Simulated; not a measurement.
The relaxed structure here is a generated cell of Ni: the first start was made by placing the elements on the sites of a structure type, and the end was not matched to a known phase here, so it may be hypothetical. Known forms of Ni include space group No. 225.

One stationary structure of Ni. These are PBE (plane waves to 420 eV, PAW, scalar-relativistic) values and carry that method's errors.

```xyz
1
Lattice="2.3298 0.0000 0.0000 0.0000 2.3298 0.0000 0.0000 0.0000 2.3298" Properties=species:S:1:pos:R:3 pbc="T T T"
Ni     0.0000     0.0000     0.0000
```

Q: Determine the symmetry and give the standard cell with its independent sites.

A: Space group Pm-3m (No. 221); a = b = c = 2.3298 Å, α = β = γ = 90.00°

```
atom  site  symmetry       x       y       z
----  ----  --------  ------  ------  ------
Ni      1a      m-3m  0.0000  0.0000  0.0000
```

This is the simple cubic type.

Q: Give the shortest distances between elements (the closest pairs, up to four, under 3.6 Å).

A: Ni–Ni 2.33 Å.

The volume per atom is 12.65 Å³ and the band gap comes out as zero (metallic). The density of states at the Fermi level comes out as about 2.1 states/eV/atom (0.05 eV Fermi–Dirac broadening, 20×20×20 k-mesh). The magnetic moment comes out as net 0.57 μB/atom, ferromagnetic.

Spin state reached: ferromagnetic (net 0.57 μB/atom), from parallel starting moments; other spin orders were not run from this start.

The run could not lower the symmetry of its start; a shaken copy of this end point relaxes with PBE to Fm-3m (No. 225), 0.71 eV/atom lower.
